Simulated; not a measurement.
InGaP₂ (R3m), relaxed with LDA (plane waves, PAW): a = b = 3.9640 Å, c = 19.5123 Å, α = β = 90.00°, γ = 120.00°.

```
Item                                  Value
------------------------------------  -----
gap (eV)                               0.68
ΔH_f (eV/atom)                        -0.28
B₀ by P(V) fit (GPa)                   77.8
K_Hill (GPa)                           78.0
G_Hill (GPa)                           41.9
highest Γ mode, no LO–TO term (cm⁻¹)    360
electron conductivity mass (mₑ)       0.084
Θ_D (K)                                 355
```

Question: The same phase is relaxed and computed with PBEsol in the same code. What are the cell and these values now?

Answer: a = b = 3.9991 Å, c = 19.6820 Å, α = β = 90.00°, γ = 120.00°.

- gap (eV): 0.66
- ΔH_f (eV/atom): -0.27
- B₀ by P(V) fit (GPa): 73.2
- K_Hill (GPa): 73.4
- G_Hill (GPa): 39.8
- highest Γ mode, no LO–TO term (cm⁻¹): 352
- electron conductivity mass (mₑ): 0.079
- Θ_D (K): 348

Standing as an ambient phase not checked: InGaP2, R3m (In on 3a, Ga on 3a, P on 3a, P on 3a). Perhaps ordered models of mixed-site phases: InGaP2, R3m (In on 3a, Ga on 3a, P on 3a, P on 3a). All cells were relaxed under the symmetry of their starts (and spin orders); stability against distortions was not tested throughout. Spin–orbit coupling is left out wherever it is not named.

Potentials: the later of the program's two PAW sets.

The program is a plane-wave DFT code.

Formation energies count from the lowest solids of the elements computed at the same level, not from gases.
